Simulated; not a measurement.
InSb (space group Cmcm)

```
CELL_PARAMETERS angstrom
      3.00464    -3.12269     0.00000
      3.00464     3.12269     0.00000
      0.00000     0.00000    17.30877
ATOMIC_POSITIONS crystal
  In 0.06164 0.93836 0.25000
  In 0.93836 0.06164 0.75000
  In 0.39303 0.60697 0.41308
  In 0.60697 0.39303 0.58692
  In 0.60697 0.39303 0.91308
  In 0.39303 0.60697 0.08692
  Sb 0.55919 0.44081 0.25000
  Sb 0.44081 0.55919 0.75000
  Sb 0.89335 0.10665 0.42376
  Sb 0.10665 0.89335 0.57624
  Sb 0.10665 0.89335 0.92376
  Sb 0.89335 0.10665 0.07624
```

The slice is a (001) plane (indices of the conventional cell) through the point (0.607, 0.393, 0.587) (fractional), spanned by u = [110] and v = [1 -1 0] in vectors of this cell: u (6.01 Å) and v (6.25 Å, at 90° to u). It covers one period; positions are fractions (u, v).

Level of theory: PBEsol (plane waves to 420 eV, PAW, scalar-relativistic). k mesh 9×9×3. Inside the PAW spheres the values are not all-electron values, and peaks at nuclei hang on which shells count as valence. InSb was relaxed with its symmetry unable to fall. Spin-orbit coupling is left out, though Sb is heavy. This structure of InSb comes from the Materials Project and wasn't matched to a measured cell, so whether it has been observed is unchecked; the measured ambient cells at hand have space group No. 216.

Task: Sketch the electron localisation function (ELF) on this plane as a map.

Result: 
| v \ u | 0.00 | 0.13 | 0.26 | 0.39 | 0.52 | 0.65 | 0.77 | 0.90 |
|---|---|---|---|---|---|---|---|---|
| 0.94 | x | 0.28 | 0.51 | 0.32 | x | 0.40 | 0.38 | 0.22 |
| 0.84 | 0.26 | 0.22 | 0.26 | 0.45 | 0.39 | 0.48 | 0.22 | 0.23 |
| 0.75 | 0.41 | 0.27 | 0.09 | 0.31 | 0.41 | 0.24 | 0.10 | 0.33 |
| 0.66 | 0.41 | 0.52 | 0.28 | 0.23 | 0.26 | 0.24 | 0.36 | 0.46 |
| 0.56 | x | 0.37 | 0.47 | 0.26 | x | 0.27 | 0.59 | 0.27 |
| 0.47 | x | 0.34 | 0.47 | 0.22 | x | 0.28 | 0.59 | 0.18 |
| 0.38 | 0.32 | 0.42 | 0.33 | 0.25 | 0.27 | 0.23 | 0.42 | 0.38 |
| 0.28 | 0.51 | 0.36 | 0.10 | 0.25 | 0.29 | 0.21 | 0.12 | 0.44 |
| 0.19 | 0.23 | 0.25 | 0.20 | 0.52 | 0.50 | 0.48 | 0.18 | 0.24 |
| 0.09 | 0.13 | 0.27 | 0.50 | 0.38 | 0.17 | 0.44 | 0.38 | 0.28 |
| 0.00 | x | 0.26 | 0.56 | 0.24 | x | 0.38 | 0.39 | 0.12 |

Values: electron localisation function (ELF). Points within 0.5 Å of a nucleus are blanked (x), as the pseudised field means little there.
